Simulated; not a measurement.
Question: Name crystals whose computed values (plane-wave PAW r²SCAN) fall in these windows: gap (eV) 0.21 to 0.26; B₀ by P(V) fit (GPa) 35 to 45.

Answer: 

| crystal | gap (eV) | B₀ by P(V) fit (GPa) |
|---|---|---|
| GaSb, Pm-3n (Ga on 6c, Sb on 6d) | 0.24 | 39.3 |
Others may fit too.

Typed or built starts, not in the databases checked: GaSb, Pm-3n (Ga on 6c, Sb on 6d). Not the usual ambient phase: GaSb, Pm-3n (Ga on 6c, Sb on 6d). The cell was relaxed under the symmetry of its start. Scalar-relativistic: spin–orbit coupling is off unless named, which matters more the heavier the elements.

Potentials: the earlier of the program's two PAW sets. The files were generated under PBE; for other functionals the program regenerates the frozen cores, and for LDA and PBEsol the local potential too.
